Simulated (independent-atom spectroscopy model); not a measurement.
# X-ray reflectivity of B₄C / SnO₂ / SiO₂

Simulated: specular X-ray reflectivity by Parratt recursion with Névot-Croce roughness and Henke factors; no beam divergence or background; θ is the grazing angle of incidence, not 2θ. Photon energy 17479.3 eV; layers from the top.

```
layer  density (g/cm³)  thickness (nm)  roughness of its top (nm)
  B₄C             2.24            22.6                       0.37
 SnO₂             6.09            14.4                       0.78
 SiO₂              2.2       substrate                       0.83
```

(θ (°), log₁₀ R): (0.060, 0.00), (0.070, 0.00), (0.080, 0.00), (0.090, 0.00), (0.100, 0.00), (0.110, -0.02), (0.120, -0.08), (0.130, -0.08), (0.140, -0.10), (0.150, -0.18), (0.160, -0.39), (0.170, -0.70), (0.180, -0.88), (0.190, -1.14), (0.200, -1.73), (0.210, -2.25), (0.220, -1.82), (0.230, -1.76), (0.240, -1.97), (0.250, -2.16), (0.260, -1.98), (0.270, -1.85), (0.280, -1.91), (0.290, -2.20), (0.300, -2.81), (0.310, -4.11), (0.320, -3.44), (0.330, -3.43), (0.340, -4.37), (0.350, -3.39), (0.360, -2.79), (0.370, -2.58), (0.380, -2.59), (0.390, -2.82), (0.400, -3.31), (0.410, -3.95), (0.420, -3.63), (0.430, -3.45), (0.440, -3.57), (0.450, -3.87)

The reflectivity stays below one half from 0.16° on. Away from its ends the grid shows 5 minima deeper than 0.02 in log₁₀ R, and log₁₀ R is -3.9 at 0.45°.
